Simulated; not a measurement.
HgSe:
```
HgSe
1.0
    4.56657     0.00000     0.00000
   -2.28328     3.95477     0.00000
    0.00000     0.00000     9.96759
Hg Se
3 3
Direct
  0.73758   0.00000   0.66667
  0.00000   0.73758   0.33333
  0.26242   0.26242   0.00000
  0.47781   0.00000   0.16667
  0.00000   0.47781   0.83333
  0.52219   0.52219   0.50000
```

Relaxed with PBE. Special points in fractions of this cell's reciprocal vectors: Γ (0.000, 0.000, 0.000); M (0.500, 0.000, 0.000); K (0.333, 0.333, 0.000); A (0.000, 0.000, 0.500); L (0.500, 0.000, 0.500); H (0.333, 0.333, 0.500).

### Question
List the band energies nearest the valence-band maximum at these points for PBE (plane waves, PAW).

### Answer
In eV from the valence-band maximum; about four levels below and three above (degenerate sets whole), none deeper than 8.9 eV; points with the same levels are listed once.

| k | below | above |
|---|---|---|
| Γ | -1.22 -1.22 -0.10 -0.03 -0.03 | 1.19 2.91 2.91 |
| M | -1.66 -0.87 -0.65 -0.50 | 1.74 2.66 2.69 |
| K | -2.22 -2.22 -0.88 -0.65 -0.65 | 2.17 2.48 2.48 |
| A | -1.18 -1.18 -0.06 -0.06 0.00 | 1.98 1.98 2.79 |
| L | -1.59 -1.56 -0.59 -0.45 | 1.80 2.58 2.96 |
| H | -1.76 -1.52 -1.52 -0.57 | 2.58 2.98 2.98 |

Space group P3_221. The cell is a constructed one: a structure type filled with these elements; the Crystallography Open Database copy checked does not list it. COD files the formula under space group No. 216, so this cell is another polymorph or a model. Its standing as an ambient phase is unchecked. Symmetry was held in the PBE relaxation; its stability against distortions is not shown here. A crystal of weakly bound chains computed without a dispersion correction: the cell and the soft elastic constants depend strongly on that. Spin–orbit coupling is left out wherever it is not named.

Potentials: the later of the program's two PAW sets.
